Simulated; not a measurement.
CaMgAsO₄F in space group C2/c (No. 15; Pearson symbol mS32) under volume change, the unnamed program at the LDA level (PAW), shape and atoms relaxed at each volume.

```csv
V (Å³/atom),E − E(relaxed) (meV/atom),P (GPa),gap on the k-mesh (eV)
10.563,33.8,11.38,4.85
10.912,14.1,6.90,4.70
11.260,[?],[?],[?]
11.608,0.0,0.00,4.41
11.956,[?],[?],[?]
12.305,11.2,-4.88,4.15
12.653,23.9,-6.70,4.03
```

### Question
Some entries are withheld; supply them.

### Answer

- 11.260, E − E(relaxed) (meV/atom): 3.3
- 11.260, P (GPa): 3.15
- 11.260, gap on the k-mesh (eV): 4.55
- 11.956, E − E(relaxed) (meV/atom): 3.0
- 11.956, P (GPa): -2.67
- 11.956, gap on the k-mesh (eV): 4.27

### Question
What does a third-order Birch–Murnaghan fit give for V₀, B₀ and B′?

### Answer
V₀ = 11.61 Å³/atom, B₀ = 96.0 GPa, B′ = 4.9.

### Question
How does the gap respond to pressure near equilibrium?

### Answer
dE_g/d ln V ≈ -4.5 eV, so dE_g/dP = −(dE_g/d ln V)/B₀ ≈ 47 meV/GPa (for the gap sampled on this mesh).

The workflow started from a Materials Project entry (that database holds measured and hypothetical structures alike); the Crystallography Open Database files this formula in space group No. 15, but the cells were not matched. Its standing as an ambient phase is unchecked. Symmetry was held in the LDA relaxation; its stability against distortions is not shown here. Spin–orbit coupling is left out wherever it is not named.

Potentials: the later of the program's two PAW sets.
